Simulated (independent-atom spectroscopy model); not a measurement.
Calculated: specular X-ray reflectivity by Parratt recursion with Névot-Croce roughness and Henke factors; no beam divergence or background; θ is the grazing angle of incidence, not 2θ. Photon energy 6930.3 eV (λ = 1.7890 Å).

Q: A film of Fe lies on InP (density 4.81 g/cm³, roughness 0.35 nm). What thickness, density and surface roughness give this curve?

(θ (°), log₁₀ R): (0.090, 0.00), (0.130, -0.01), (0.170, -0.01), (0.210, -0.01), (0.250, -0.01), (0.290, -0.02), (0.330, -0.03), (0.370, -0.04), (0.410, -0.12), (0.450, -0.91), (0.490, -0.89), (0.530, -1.11), (0.570, -1.81), (0.610, -1.61), (0.650, -1.55), (0.690, -1.90), (0.730, -2.38), (0.770, -2.13), (0.810, -2.04), (0.850, -2.27), (0.890, -2.74), (0.930, -2.68), (0.970, -2.46), (1.010, -2.53), (1.050, -2.87), (1.090, -3.18), (1.130, -2.93), (1.170, -2.81), (1.210, -2.95), (1.250, -3.33), (1.290, -3.46), (1.330, -3.19), (1.370, -3.12), (1.410, -3.31), (1.450, -3.69), (1.490, -3.69), (1.530, -3.44), (1.570, -3.41), (1.610, -3.63), (1.650, -3.99), (1.690, -3.91), (1.730, -3.68), (1.770, -3.67), (1.810, -3.91), (1.850, -4.25), (1.890, -4.12), (1.930, -3.90), (1.970, -3.92), (2.010, -4.16), (2.050, -4.48)

A: The curve was made with thickness 25.4 nm, density 7.48 g/cm³ and roughness 0.3 nm. In a fit the fringe spacing fixes the thickness, the fringe contrast, and the critical angle where the film's is the higher one, the density, and the decay at high angle the roughness. Three successive clear minima on this grid, from 1.45° to 1.85°, give λ/(2Δsin θ) ≈ 26 nm without a refraction correction.
